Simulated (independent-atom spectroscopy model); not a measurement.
**Angle-resolved photoemission from 3.9 nm SiC on SiO₂**

Model calculation of the angle-resolved photoelectron peak ratio of a uniform film on a substrate, with effective attenuation lengths from TPP-2M inelastic mean free paths (nominal band gaps) corrected for elastic scattering by the single-scattering albedo, Dirac-Hartree-Slater cross sections, magic-angle geometry in the dipole approximation. Angles are from the surface normal. Film SiC (2.95 g/cm³) on SiO₂ (2.2 g/cm³), photon energy 1486.7 eV, peaks C 1s (film) and O 1s (substrate).

Attenuation lengths: 2.38 nm for the film peak in the film, 1.95 nm for the substrate peak in the film and 2.59 nm in the substrate.

The ratio is R = R∞·[1 − exp(−d/(L_f cos θ))]/exp(−d/(L_s cos θ)), with L_f and L_s the first two lengths and R∞ = 0.3133 the ratio of the bulk signals, which holds the third.

```
emission angle (°)  film/substrate ratio
                 0                  1.86
                10                  1.93
                20                  2.17
                30                  2.67
                40                  3.75
                45                  4.76
                50                  6.46
                55                  9.61
```
